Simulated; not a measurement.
Input file for the program:

Input:
```yaml
crystal:
  lattice:
    - [0.0, 2.58, 2.58]
    - [2.58, 0.0, 2.58]
    - [2.58, 2.58, 0.0]
  atoms:
    - { symbol: Ce, position: [0.0, 0.0, 0.0], spin: 1.0 }
kpoints:
  mp_grid: { grid: [11, 11, 11] }
basis: { xc_grid: 2 }
hamiltonian:
  xc: pbe
  pseudopotentials: { paw: { folder: ./paw }, kind: paw }
magnetization: { spin_polarized: true }
scf:
  occupations: { method: gaussian, width: 0.1 }
relax:
  f_tol: 0.02
  max_steps: 150
  cell: {}
output: { eigenvalues: true, populations: true }
```

Output (shortened):

```
Ce: projections on atomic orbitals take those of the free atom [Kr 4d10] 4f1 5s2 5p6 5d1 6s2, of charge +0.00 (hamiltonian.pseudopotentials.projection_atoms) …
Pseudopotential: Ce, paw, valence charge 12
Functional definition: PBE
Crystal: 1 atoms, lattice volume = 34.347 Å³
Basis set: ecut = 420 eV, 645 PW (Γ), exchange–correlation on 50×50×50 points (8 copies of the dense FFT grid, shifted against one another)
Bands: 16, of which v1, the nominal top of the filled ones, is band 6 counted from 1 (5 counted from 0)
Symmetry: 48 space group operations
Space group: Fm-3m (ITA 225), of the structure as read, at distance tolerance 3.3e-5 Å
k-points: 56 of 1331
Starting moments: Σ|m| = 1 μB on 1 of 1 site
Mixer restart at iter 1: flushing history
the search or the solves at the SCF's close seem to have found levels that the self-consistency loop had missed (the run counts 1) …
SCF 1 converged in 12 iterations: F = -6575.639321 eV  dr2 = 4.13e-10
relax step   1: F+E_penalty+E_count = -6575.63932133 eV  Δ(F+E_penalty+E_count) = +0.000e0 eV  max|allowed force component| = 0.000e0 eV/Å  Δτ_max = 0.0000 Å  P = -5.199 GPa  Ω = 34.347 Å³  (12 SCF iters, dr2 threshold 1.00e-7 eV, accepted)
Crystal: 1 atoms, lattice volume = 30.277 Å³
Basis set: ecut = 420 eV, 609 PW (Γ), exchange–correlation on 50×50×50 points (8 copies of the dense FFT grid, shifted against one another)
Starting moments: Σ|m| = 1 μB on 1 of 1 site; this step starts from the density that it was given
WARN: the starting moments were not kept: the SCF closed with an absolute magnetisation of 3.8e-6 μB, where they sum to 1 μB in size (1 site) …
SCF 2 converged in 10 iterations: F = -6575.769407 eV  dr2 = 7.83e-9
relax step   2: F+E_penalty+E_count = -6575.76940703 eV  Δ(F+E_penalty+E_count) = -1.301e-1 eV  max|allowed force component| = 0.000e0 eV/Å  Δτ_max = 0.0000 Å  P = -4.089 GPa  Ω = 30.277 Å³  energy of the carried Pulay correction = +8.535e-5 eV  (10 SCF …
Crystal: 1 atoms, lattice volume = 25.890 Å³
Basis set: ecut = 420 eV, 531 PW (Γ), exchange–correlation on 50×50×50 points (8 copies of the dense FFT grid, shifted against one another)
the starting moments were not kept: the SCF closed with an absolute magnetisation of 7.1e-7 μB, where they sum to 1 μB in size (1 site) …
SCF 3 converged in 9 iterations: F = -6575.821458 eV  dr2 = 2.11e-10
relax step   3: F+E_penalty+E_count = -6575.82145825 eV  Δ(F+E_penalty+E_count) = -5.205e-2 eV  max|allowed force component| = 0.000e0 eV/Å  Δτ_max = 0.0000 Å  P = +1.011 GPa  Ω = 25.890 Å³  energy of the carried Pulay correction = +1.903e-4 eV  (9 SCF iters, …
Crystal: 1 atoms, lattice volume = 26.655 Å³
the starting moments were not kept: the SCF closed with an absolute magnetisation of 3.5e-7 μB, where they sum to 1 μB in size (1 site) …
SCF 4 converged in 9 iterations: F = -6575.823307 eV  dr2 = 2.33e-10
relax step   4: F+E_penalty+E_count = -6575.82330708 eV  Δ(F+E_penalty+E_count) = -1.849e-3 eV  max|allowed force component| = 0.000e0 eV/Å  Δτ_max = 0.0000 Å  P = -0.204 GPa  Ω = 26.655 Å³  energy of the carried Pulay correction = +1.709e-4 eV  (9 SCF iters, …
Crystal: 1 atoms, lattice volume = 26.524 Å³
the starting moments were not kept: the SCF closed with an absolute magnetisation of 5.9e-6 μB, where they sum to 1 μB in size (1 site) …
SCF 5 converged in 7 iterations: F = -6575.823397 eV  dr2 = 8.16e-11
relax step   5: F+E_penalty+E_count = -6575.82339677 eV  Δ(F+E_penalty+E_count) = -8.969e-5 eV  max|allowed force component| = 0.000e0 eV/Å  Δτ_max = 0.0000 Å  P = -0.005 GPa  Ω = 26.524 Å³  energy of the carried Pulay correction = +1.742e-4 eV  (7 SCF iters, …
Crystal: 1 atoms, lattice volume = 26.524 Å³
Basis set: ecut = 420 eV, 531 PW (Γ), exchange–correlation on 48×48×48 points (8 copies of the dense FFT grid, shifted against one another)
the starting moments were not kept: the SCF closed with an absolute magnetisation of 1.9e-8 μB, where they sum to 1 μB in size (1 site) …
SCF 6 converged in 8 iterations: F = -6575.823170 eV  dr2 = 3.67e-13
relax step   6: F+E_penalty+E_count = -6575.82316989 eV  Δ(F+E_penalty+E_count) = +2.269e-4 eV  max|allowed force component| = 0.000e0 eV/Å  Δτ_max = 0.0000 Å  P = -0.006 GPa  Ω = 26.524 Å³  stress off target by 5.93e-3 GPa  SCF on the basis re-selected at …
the relaxation's final electronic state is not compared with the one that a single-point calculation of its input finds at the relaxed geometry …
SCF converged after 8 iterations
Magnetization: 0.0000 μB (6.0000 up, 6.0000 down)
Absolute magnetization: 0.0000 μB (∫|ρ↑−ρ↓|, with the PAW one-centre terms)
Spin contamination: 0.0000 ħ² per cell (⟨S²⟩ above its minimum at these occupations)
Per-site moments (μB) at R_I (Å): [(-2.670889837513354e-9, 1.380828726120883)]
Free energy (F): -6575.823170 eV
Harris-Foulkes:  -6575.823170 eV  (|F-HF|=9.09e-13)
Internal energy: -6575.815801 eV  (E = F + TS)
E sigma→0 (E₀):  -6575.819486 eV
Entropy (-TS):   -0.007369 eV (-7.369 meV/atom)
Fermi energy:    15.782809 eV
--- Per-component energies (eV) ---
  E_band       = 14.201288
  E_kinetic    = 236.189977
  E_local      = -312.231358  (includes V_loc(G=0)·N_el)
  E_nonlocal   = 110.658498
  E_hartree    = 119.152764
  E_xc         = -145.702296
  E_vxc        = -171.003966  (∫ρ·V_xc dr)
  E_paw        = -5579.777036  (= ΣΔE_a)
  E_vpaw       = -87.717378  (= ΣTr[D̂ρ^β])
  E_aug_tail   = 0.000000  (compensation charges beyond the density's cutoff)
  E_ewald      = -1004.106349
  E_smearing   = -0.007369  (= −TS)
  E_closure    = 0.000000  (closes the sum)
  Σ components = -6575.823170   (vs F -6575.823170, Δ=0.00e0)
--- Forces (eV/Å), atoms counted from 1 ---
  atom   1  Ce     0.00000000     0.00000000     0.00000000
  max |Σ_I F_I| component: 0.0 eV/Å
--- Stress (GPa, compression-positive) ---
       -0.005933       0.000000       0.000000
        0.000000      -0.005933       0.000000
        0.000000       0.000000      -0.005933
  P = ⅓ Tr σ = -0.0059 GPa (-0.059 kbar)
--- Band table (eV; the first three rows and the last of 112) ---
  k-point 0 ↑: bands = ["-18.9555", "-0.1253", "-0.1253", "-0.1253", "12.9232", "15.5820", "16.1692", "16.1692", "16.1692", "16.9242", "16.9242", "16.9242", "17.5121", "17.5121", "17.5121", "20.9164"]
  k-point 1 ↑: bands = ["-18.9167", "-0.3967", "-0.1553", "-0.1553", "13.2857", "15.4894", "16.1370", "16.1831", "16.1831", "16.7395", "16.7395", "16.9260", "17.5149", "17.8289", "17.8289", "20.7739"]
  k-point 2 ↑: bands = ["-18.8103", "-1.0720", "-0.2344", "-0.2344", "13.9959", "15.4667", "16.0481", "16.2253", "16.2253", "16.5331", "16.5331", "16.9309", "17.6227", "18.2106", "18.2106", "20.7074"]
  k-point 55 ↓: bands = ["-18.2617", "-2.1141", "-1.9718", "-1.1716", "14.5400", "15.7375", "15.9928", "16.0375", "16.4444", "16.4870", "16.6824", "16.8199", "17.2170", "17.9448", "20.2164", "24.2690"]
--- Relaxed structure (5 steps of the walk, 5 accepted, 1 SCFs on fresh bases) ---
  F+E_penalty+E_count = -6575.82316989 eV   max|allowed force component| = 0.000e0 eV/Å   (the final SCF, on the basis selected at the relaxed cell)
  cell:  # Å, volume = 26.5236 Å³
    - [0.0, 2.3670141961145656, 2.3670141961145656]
    - [2.3670141961145656, 0.0, 2.3670141961145656]
    - [2.3670141961145656, 2.3670141961145656, 0.0]
  atoms:
    - { symbol: Ce, position: [0.0, 0.0, 0.0] }
--- Löwdin populations: 1 site ---
  site symbol       q [e]    m [muB]
     0     Ce     11.9817     0.0000
  spilling = 0.001525 (of n_electrons = 12.000000)
```

Cost: around 22 core-seconds (rough) on shared cores.

Symmetry was held in the PBE relaxation. The workflow began spin-polarised and lost its moments. The 4f shell is in the valence. No Hubbard U is applied. Spin–orbit coupling is left out wherever it is not named.

Potentials: the earlier of the program's two PAW sets.

The program is a plane-wave DFT code.
